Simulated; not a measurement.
Values for one crystal, relaxed and computed with plane-wave PAW PBEsol; other levels are named.

Volume per atom: 22.00 Å³
Band gap: 0.22 eV (indirect)
Elastic constants (relaxed ions, GPa): C11 = 154, C12 = 22.3, C13 = 48.5, C33 = 126, C44 = 64.9, C66 = 39.7
Electronic dielectric constant ε∞ (DFPT): 17.7 (xx = yy), 17.5 (zz)
HSE06 gap on the PBEsol cell: 0.94 eV
Gap with spin–orbit coupling: 0.14 eV
Valence-band maximum: at Γ

Which compound is it?
A. Si2N2O, Cmc2_1 (Si on 8b, N on 8b, O on 4a)
B. SiGeC2, P-4m2 (Si on 1a, C on 2g, Ge on 1c)
C. SiGe3, P-4m2 (Si on 1a, Ge on 2g, Ge on 1c)
D. SiBCN, R3m (B on 3a, N on 3a, Si on 3a, C on 3a)

C, SiGe3, P-4m2 (Si on 1a, Ge on 2g, Ge on 1c)

The start of the workflow was typed in or built on a structure type; neither database checked (COD, Materials Project) lists it. Its standing as an ambient phase is unchecked. The PBEsol relaxation kept the symmetry of its start; its stability against distortions is not shown here. Scalar-relativistic: spin–orbit coupling is off unless named, which matters more the heavier the elements.

Potentials: the earlier of the program's two PAW sets. The files were generated under PBE; for other functionals the program regenerates the frozen cores, and for LDA and PBEsol the local potential too.
